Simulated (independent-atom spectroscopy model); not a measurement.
**NdB₂Os₂: electron backscattering and penetration**

Material: NdB₂Os₂, density 12.002 g/cm³ (from a DFT-relaxed cell). Monte Carlo simulation with 6000 electron tracks, free-atom Dirac elastic cross sections and the Joy-Luo stopping power; no straggling, secondaries or channelling.

Input settings:

```yaml
task: "sem"
elements: ["Nd", "B", "Os"]
counts: [1, 2, 2]
density: 12.002   # g/cm^3
beam_energy: [2, 10, 20]   # keV
tilt: 60   # deg
```

Beam tilt 60° from the normal.

```
beam (keV)  backscatter coefficient  mean exit energy / beam energy  depth holding 99 % of tracks (nm)  median deposition depth (nm)  radius holding 90 % of exits (nm)
         2                     0.56                            0.74                                 27                           5.7                                 16
        10                     0.60                            0.81                                260                            64                                140
        20                     0.60                            0.83                                750                           200                                410
```

Run: 0.70 s of CPU time on 1 thread of Intel(R) Xeon(R) Processor @ 2.60GHz (shared host), peak memory 0.87 GiB.
